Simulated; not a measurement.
MgIn$_{2}$O$_{4}$ in space group I-4 (No. 82; In on 2b, In on 2d, Mg on 2a, O on 8g), PBEsol in a plane-wave PAW code, all energies at zero smearing, with the estimated change up to a 700 eV cutoff added, with one set of potentials and settings (totals compare only within such a set). Cell of 7 atoms (2 In, 1 Mg, 4 O): -15208.026 eV.

```tsv
element	reference phase	E (eV/atom)
In	I4/mmm, 1 atoms in the cell	-5525.4724
Mg	P6_3/mmc, 2 atoms in the cell	-1912.0525
O	C2/m, 4 atoms in the cell, spin-polarised	-558.3609
```

Formation energy per atom, worked out: (-15208.026 − 2×(-5525.4724) − 1×(-1912.0525) − 4×(-558.3609))/7 = -1.655 eV/atom (-160 kJ per mol of atoms), at 0 K, without zero-point energy or fitted corrections.

A made-up cell: these elements were put on the sites of a structure type; neither database checked (COD, Materials Project) lists it. Its standing as an ambient phase is unchecked. The cell was relaxed with PBEsol under the symmetry of its start. At this level the phase is mechanically unstable. The references are the lowest solids computed at this level, not always the standard phases (solids in place of the gases).

Potentials: the earlier of the program's two PAW sets. The files were generated under PBE; for other functionals the program regenerates the frozen cores, and for LDA and PBEsol the local potential too.
